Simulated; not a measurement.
# Relaxing VMo

The calculation used DFT PBE, scalar-relativistic, plane waves, PAW. (420 eV cutoff, 16×16×10 k-mesh, Gaussian smearing of 0.10 eV, no spin polarisation)

What was changed in VW: W → Mo on all its sites, cell and atoms relaxed.

Input:

```yaml
crystal:
  lattice:
    - [1.5367168312, -2.2231579252, 0.0]
    - [1.5367168312, 2.2231579252, 0.0]
    - [0.0, 0.0, 4.2712589066]
  atoms:
    - { symbol: V, position: [0.0, 0.0, 0.0] }
    - { symbol: Mo, position: [0.5, 0.5, 0.5] }
basis:
  ecutwfc: 420
kpoints:
  mp_grid: { grid: [16, 16, 10] }
hamiltonian:
  xc: pbe
scf:
  occupations: { method: gaussian, width: 0.1 }
output:
  forces: true
  stress: true
  eigenvalues: true
relax:
  adjacent_minimum: "off"
  f_tol: 0.01
  max_steps: 60
  cell: { stress_tol: 0.1 }
```

F is the free energy. Steps run on the plane waves of an earlier cell, but the last one, and at times one on the way, on a freshly chosen basis, so a repeated geometry can differ a little in energy.

Steps:

| step | F − F(1) (eV) | largest force component (eV/Å) | V (Å³/atom) | P (GPa) |
| --- | --- | --- | --- | --- |
| 1 | 0.0000 | 0.000 | 14.592 | -0.15 |
| 2 | 0.0003 | 0.000 | 14.572 | 0.11 |
| 3 | -0.0006 | 0.000 | 14.582 | -0.02 |
| 4 | -0.0006 | 0.000 | 14.582 | -0.02 |

Relaxed structure:

```xyz
2
Lattice="1.5428 -2.2183 0.0000 1.5428 2.2183 0.0000 0.0000 0.0000 4.2608" Properties=species:S:1:pos:R:3 pbc="T T T"
V     0.0000    0.0000    0.0000
Mo    1.5428    0.0000    2.1304
```

Symmetry: Cmmm, No. 65, orthorhombic system. The conventional cell has a = 3.086 Å, b = 4.437 Å, c = 4.261 Å, α = 90.00°, β = 90.00°, γ = 90.00°. Around V (site symmetry mmm) lie 4 Mo at 2.63 Å and 4 V at 2.70 Å. Around Mo (site symmetry mmm) lie 4 V at 2.63 Å and 4 Mo at 2.70 Å.

The run converged. The run took about 40 core-seconds.